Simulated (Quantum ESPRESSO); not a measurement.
## Rb(BH)₆ (Fm-3) under strain

```
CELL_PARAMETERS angstrom
      0.00000     5.43985     5.43985
      5.43985     0.00000     5.43985
      5.43985     5.43985     0.00000
ATOMIC_POSITIONS crystal
  Rb 0.75000 0.75000 0.75000
  Rb 0.25000 0.25000 0.25000
  B  0.21354 0.05076 0.78646
  B  0.78646 0.94924 0.21354
  B  0.05076 0.21354 0.94924
  B  0.94924 0.78646 0.05076
  B  0.78646 0.21354 0.05076
  B  0.21354 0.78646 0.94924
  B  0.94924 0.05076 0.21354
  B  0.05076 0.94924 0.78646
  B  0.05076 0.78646 0.21354
  B  0.94924 0.21354 0.78646
  B  0.21354 0.94924 0.05076
  B  0.78646 0.05076 0.94924
  H  0.08815 0.36469 0.91185
  H  0.91185 0.63531 0.08815
  H  0.36469 0.08815 0.63531
  H  0.63531 0.91185 0.36469
  H  0.91185 0.08815 0.36469
  H  0.08815 0.91185 0.63531
  H  0.63531 0.36469 0.08815
  H  0.36469 0.63531 0.91185
  H  0.36469 0.91185 0.08815
  H  0.63531 0.08815 0.91185
  H  0.08815 0.63531 0.36469
  H  0.91185 0.36469 0.63531
```
Geometry: a computed entry of the Materials Project; it was not checked against measured cells. It is Rb(BH)6 in Fm-3; whether this form has been observed was not checked. Stability against distortions was not tested. Forces on the atoms reach 0.10 eV/Å at this level.

Isotropic strain: all lattice vectors are scaled together, so the volume changes by about three times as much; fractional positions kept.

Method: field gradients by a PBE PAW density (pw.x of a modified build of Quantum ESPRESSO, JTH datasets) with the all-electron reconstruction of Petrilli and co-workers, 30 Ha, k-mesh 4×4×4 through Γ. Values are those of the named site's first atom. Cores are frozen. Against all-electron runs on small test molecules, this scheme's |Vzz| missed by +19 % on B, −3 to +1 % on H. Rb had no test against all-electron runs.

Unchanged cell: Vzz H (a.u.) = 0.200.

**Question.** How do these values move along the path (lattice scale factor: 0.98, 1.02)?

**Answer.** 
| lattice scale factor | Vzz H (a.u.) |
|---|---|
| 0.98 | 0.224 |
| 1 | 0.200 |
| 1.02 | 0.178 |
